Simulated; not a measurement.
Level of theory: DFT PBE, scalar-relativistic, plane waves, PAW. All cells share a 420 eV cutoff and Γ-centred k meshes spaced at most about 0.3 Å⁻¹ (about 0.25 or finer for metals, 2π included). Spin is collinear.

These are static total energies at zero pressure.

Two forms of GdO were relaxed alike.

A. (parallel moments up to 6.7 μB)

```
Gd O
1.0
     0.00000    2.45301    2.45301
     2.45301    0.00000    2.45301
     2.45301    2.45301    0.00000
Gd O
1 1
Direct
  0.00000 0.00000 0.00000
  0.50000 0.50000 0.50000
```

B. (parallel moments up to 6.8 μB)

```
Gd O
1.0
     0.00000    2.69394    2.69394
     2.69394    0.00000    2.69394
     2.69394    2.69394    0.00000
Gd O
1 1
Direct
  0.00000 0.00000 0.00000
  0.25000 0.25000 0.25000
```

Question: Which would you expect to be lower, and how large is the difference?

Answer: A is lower, by 115 meV/atom. A has the rock salt type, space group Fm-3m (No. 225), 14.8 Å³/atom and no gap on its mesh; B has the zinc blende type, space group F-43m (No. 216), 19.6 Å³/atom and no gap. Counting O atoms around Gd (those within 1.25 times the shortest such distance or 1.15 times the sum of covalent radii), A has Gd 6 and B has Gd 4. The denser one is the lower, and pressure would at first widen the difference. In A, Gd has 6 O at 2.45 Å; O has 6 Gd at 2.45 Å. In B, Gd has 4 O at 2.33 Å; around O lie 4 Gd at 2.33 Å. Origin: A, invented; B, reached from a cell as deposited in COD. Checks on A: no imaginary mode at Γ (other wave vectors untested).

Another magnetic order may lie lower.
